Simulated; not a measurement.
A generator proposed this cell of LaP.

```cif
data_structure
_symmetry_space_group_name_H-M 'R-3m:H'
_symmetry_Int_Tables_number 166
_cell_length_a 3.8825
_cell_length_b 3.8825
_cell_length_c 21.2527
_cell_angle_alpha 90.000
_cell_angle_beta 90.000
_cell_angle_gamma 120.000
_cell_volume 277.44
loop_
_atom_site_label
_atom_site_type_symbol
_atom_site_symmetry_multiplicity
_atom_site_Wyckoff_symbol
_atom_site_fract_x
_atom_site_fract_y
_atom_site_fract_z
_atom_site_occupancy
La1 La 6 c 0.66667 0.33333 0.06844 1
P1 P 3 a 0.00000 0.00000 0.00000 1
P2 P 3 b 0.33333 0.66667 0.16667 1
```

The calculation used DFT PBE, scalar-relativistic, plane waves, PAW. Cutoff 420 eV; k points 6×6×6 on the computed 4-atom cell (Γ-centred); Gaussian smearing, width 0.10 eV; no spin polarisation.

Energies over the elements count from the elements' standard structures at the same level, with no fitted energy shifts. The references include black phosphorus.

Question: How far from equilibrium is it?

Answer: The pressure is 23.1 GPa (the mean over three directions, positive in compression), the largest force is 5.25 eV/Å, and the energy is −0.88 eV/atom against the elements. The shortest distance is 2.67 Å.

Question: How much does it gain on relaxing, and where does it end?

Answer: Relaxing gains about 0.71 eV/atom (the start's value is from the coarse mesh, so the gain is rough) in 10 ionic steps and ends at −1.60 eV/atom on the finer mesh. The symmetry goes from R-3m (No. 166) to Fm-3m (No. 225), and the primitive cell from 4 to 2 atoms. The end has the rock salt type. The volume per atom grows by 19.9 %, from 23.1 to 27.7 Å³. The shortest distance goes from 2.67 Å (La–P) to 3.03 Å (La–P). Conventional cell: a = 6.053 Å. La has 6 P at 3.03 Å; P is surrounded by 6 La at 3.03 Å.

The last run used a 16×16×16 mesh for its 2-atom cell and Gaussian smearing of 0.10 eV. The reference form of P is held partly by dispersion forces, which this level lacks. The relaxation can't lower the symmetry of the start. A structure relaxed within its symmetry needn't be a true minimum.

Wall-clock times, where recorded: PBE single point (4 atoms), 5.2 s; PBE cell relaxation (2 runs, 2 to 4 atoms), 27 to 34 s each. They ran on one thread of Arm Neoverse V1. Launch command: `dft run input.yaml --threads 1 --pin off --max-ram 2560MiB --backend cpu --events-out ev --progress --plain --runs-dir out`. The times give a sense of scale, and aren't a controlled comparison. The hosts were shared, and the program was a development build.
